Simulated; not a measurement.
VN4Si2:
```xyz
7
Lattice="2.8627 0.0000 0.0000 -1.4313 2.4791 0.0000 0.0000 0.0000 40.0000" Properties=species:S:1:pos:R:3 pbc="T T F"
N      0.0000     1.6528    16.5918
Si     1.4313     0.8264    17.1032
N      1.4313     0.8264    18.8401
V      0.0000     0.0000    20.0000
N      1.4313     0.8264    21.1599
Si     1.4313     0.8264    22.8968
N      0.0000     1.6528    23.4082
```
The run is spin-polarised.
The layer is periodic in x and y and isolated along z.

Relaxed with r²SCAN+D4.

Q: All from DFT-r²SCAN+D4 with PAW potentials, unless another level is named. Give the net moment.

A: 0.14 μB per atom.

Q: Next, the Bader charges?

A: N -2.38 to -1.73, Si +3.19, V +1.85 e.

Space group P-6m2 (MA2Z4 (prismatic core, outer Z over the empty site)-type). The layer was typed in or built on a layer type; whether it exists free-standing was not checked. Symmetry was held in the r²SCAN+D4 relaxation; whether a distortion lowers the energy is not shown. Magnetic state: ferromagnetic, chosen from 2 collinear starts compared on coarse meshes (ties went to the first, and starts can fall back to one state), not a proven ground state. Other orbital occupations within this spin state were not tried. No Hubbard U is applied.

Potentials: the later of the program's two PAW sets.
